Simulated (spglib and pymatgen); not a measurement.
A powder of AlV₂C is hexagonal.

Simulated powder pattern, Cu Kα, λ = 1.54184 Å (kinematic, ideal powder, no thermal factors, no anomalous dispersion; the 18 strongest lines at most, above 1 %, up to 2θ = 90°):

```json
[
 {"2θ (°)": "13.51", "I/Imax (%)": "26"},
 {"2θ (°)": "27.22", "I/Imax (%)": "1.5"},
 {"2θ (°)": "35.91", "I/Imax (%)": "18"},
 {"2θ (°)": "36.58", "I/Imax (%)": "5.6"},
 {"2θ (°)": "41.34", "I/Imax (%)": "19"},
 {"2θ (°)": "41.61", "I/Imax (%)": "100"},
 {"2θ (°)": "45.64", "I/Imax (%)": "3.6"},
 {"2θ (°)": "55.89", "I/Imax (%)": "17"},
 {"2θ (°)": "61.91", "I/Imax (%)": "1.8"},
 {"2θ (°)": "64.55", "I/Imax (%)": "18"},
 {"2θ (°)": "66.29", "I/Imax (%)": "1.2"},
 {"2θ (°)": "75.56", "I/Imax (%)": "14"},
 {"2θ (°)": "76.13", "I/Imax (%)": "1.8"},
 {"2θ (°)": "79.59", "I/Imax (%)": "14"},
 {"2θ (°)": "79.78", "I/Imax (%)": "12"},
 {"2θ (°)": "89.81", "I/Imax (%)": "2.3"}
]
```

Task: Index the lines and give the lattice centring and cell parameters.

Result: Centring P, a = 2.8876 Å, b = 2.8876 Å, c = 13.1048 Å, α = 90.00°, β = 90.00°, γ = 120.00°. Lines: 13.51° (0002), 27.22° (0004), 35.91° (1 0 -1 0), 36.58° (1 0 -1 1), 41.34° (0006), 41.61° (1 0 -1 3), 45.64° (1 0 -1 4), 55.89° (1 0 -1 6), 61.91° (1 0 -1 7), 64.55° (1 1 -2 0), 66.29° (1 1 -2 2), 75.56° (1 0 -1 9), 76.13° (2 0 -2 0), 79.59° (1 1 -2 6), 79.78° (2 0 -2 3), 89.81° (0 0 0 12). The structure behind the pattern has space group P6₃/mmc (No. 194); the lines alone need not fix it.

Structure: Materials Project mp-1025497, relaxed with DFT. By spglib and pymatgen, symprec 0.01 Å.
